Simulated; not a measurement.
A distorted cell of CsICl2 (space group R-3m):

```xyz
4
Lattice="3.0007 1.7325 3.9681 -3.0007 1.7325 3.9681 0.0000 -3.4650 3.9681" Properties=species:S:1:pos:R:3 pbc="T T T"
Cs     0.0000     0.0000     0.0000
I      0.0000     0.0000     5.9522
Cl     0.0000     0.0000     8.4777
Cl     0.0000     0.0000     3.4267
```

These are PBEsol (plane waves to 420 eV, PAW, scalar-relativistic) values and carry that method's errors. k mesh 7×7×7 (Γ-centred), Fermi-Dirac smearing 0.05 eV. The energy includes the smearing's −TS. Stress and pressure are positive under compression. CsICl2 was relaxed with its symmetry unable to fall. Spin-orbit coupling is left out, though I is heavy.

Question: Give the stress tensor in GPa and the pressure.

Answer: 
```
   1.67     0.00     0.00
   0.00     1.67     0.00
   0.00     0.00     1.95
```
The pressure, a third of the trace, is 1.76 GPa.

Question: It is the relaxed cell scaled evenly to V/V₀ = 0.900, atoms relaxed where free. What is its energy relative to the relaxed cell?

Answer: 16.6 meV/atom.

(A scan under strain: stresses follow from slopes of the energy per volume, elastic moduli from its curvatures.)
